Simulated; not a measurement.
A geometry of NiO away from equilibrium: step 2 of the relaxation of a relaxed NiO cell with every coordinate shifted by Gaussian noise of σ = 0.1 Å. Calculation: r2SCAN (plane waves to 500 eV, PAW, scalar-relativistic). Γ-centred k-mesh 9×9×9 on the run's cell (coarser than for final values), Fermi–Dirac smearing 0.05 eV.

```xyz
2
Lattice="0.0041 2.0898 2.1125 2.1042 -0.0001 2.1167 2.1000 2.0898 0.0041" Properties=species:S:1:pos:R:3:forces:R:3 pbc="T T T" free_energy=-6413.284 pressure_GPa=5.1
O      0.0961    -0.2008     0.0780   -0.5054    0.0022   -1.4020
Ni     2.0623     1.8898     1.9601    0.5054   -0.0023    1.4020
```

Positions in Å, forces in eV/Å, free energy of the cell in eV (comparable only within this code, potentials and settings). Largest force: 1.49 eV/Å, on O1, Ni2 (atoms numbered as listed); the geometry lies 0.08 eV/atom above the end of its relaxation.

Spin-polarised start, with parallel moments on Ni.

Spin state reached: ferromagnetic (net 1.00 μB/atom), from parallel starting moments; other spin orders were not run from this start. Real NiO is an antiferromagnetic insulator. No Hubbard U is applied.
